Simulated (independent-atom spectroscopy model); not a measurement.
**Cu₂HgGeSe₄: microprobe k-ratios**

Material: Cu₂HgGeSe₄, density 6.178 g/cm³ (from a DFT-relaxed cell). k-ratios are calculated against notional pure-element standards by Monte Carlo with 8000 tracks; absorption is included, secondary fluorescence is not, and H to Be give no line.

Beam 20 keV at normal incidence, take-off angle 40°.

```
 line  mass share (%)  k-ratio  k / mass fraction  escaping fraction  mean depth (nm)
Cu Kα            17.7    0.191               1.08               0.96              360
Hg Mα            28.0    0.185               0.66               0.50              470
Ge Lα            10.1   0.0590               0.58               0.33              490
Se Lα            44.1    0.262               0.59               0.37              490
```

Run: 0.91 s of CPU time on 1 thread of Intel(R) Xeon(R) Processor @ 2.60GHz (shared host), peak memory 0.87 GiB. The time includes the standards where they had not yet been cached.
